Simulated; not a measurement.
Zn2SeS in space group P-4m2 (No. 115; Zn on 2g, Se on 1d, S on 1b) at seven volumes, PBEsol in a plane-wave PAW code, shape and atoms relaxed at each. One row is withheld.

```
V (Å³/atom)  P (GPa)  gap on the k-mesh (eV)
-----------  -------  ----------------------
18.868          8.34                    1.91
19.490             ?                       ?
20.112          2.33                    1.67
20.734          0.00                    1.55
21.356         -1.98                    1.44
21.978         -3.66                    1.33
22.600         -5.08                    1.23
```

Q: Fit the shown pressures and predict the withheld one.

A: P = (3/2)B₀(x^(7/2) − x^(5/2))[1 + (3/4)(B′ − 4)(x − 1)] with x = (V₀/V)^(2/3). Least squares on the six rows gives V₀ = 20.733 Å³/atom, B₀ = 71.5 GPa, B′ = 4.50. At V = 19.490, x = 1.0421 and P = 5.08 GPa. The run itself gave 5.09 GPa.

Q: Do the same for the gap.

A: A parabola in y = ln(V/V₀) gives E_g = 1.55 + (-3.8)y + (0)y² eV; at y = -0.0618 that is 1.79 eV. The run gave 1.79 eV.

The workflow started from a Materials Project entry (that database holds measured and hypothetical structures alike); the Crystallography Open Database copy checked does not list it. Whether it is the stable phase at ambient conditions was not checked. The cell was relaxed with PBEsol under the symmetry of its start; of distortions, only those at the zone centre were tested. Scalar-relativistic: spin–orbit coupling is off unless named, which matters more the heavier the elements.

Potentials: the later of the program's two PAW sets.
